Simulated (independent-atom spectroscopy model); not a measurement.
EuSi₂Ni₂: electron backscattering and penetration

Material: EuSi₂Ni₂, density 6.909 g/cm³ (from a DFT-relaxed cell). Monte Carlo simulation with 6000 electron tracks, free-atom Dirac elastic cross sections and the Joy-Luo stopping power; no straggling, secondaries or channelling.

Beam tilt 30° from the normal.

```tsv
beam (keV)	backscatter coefficient	mean exit energy / beam energy	depth holding 99 % of tracks (nm)	median deposition depth (nm)	radius holding 90 % of exits (nm)
2	0.36	0.70	37	11	19
15	0.40	0.73	810	230	460
25	0.39	0.73	1900	550	1100
```

Run: 1.3 s of CPU time on 1 thread of Intel(R) Xeon(R) Processor @ 2.60GHz (shared host), peak memory 0.87 GiB.
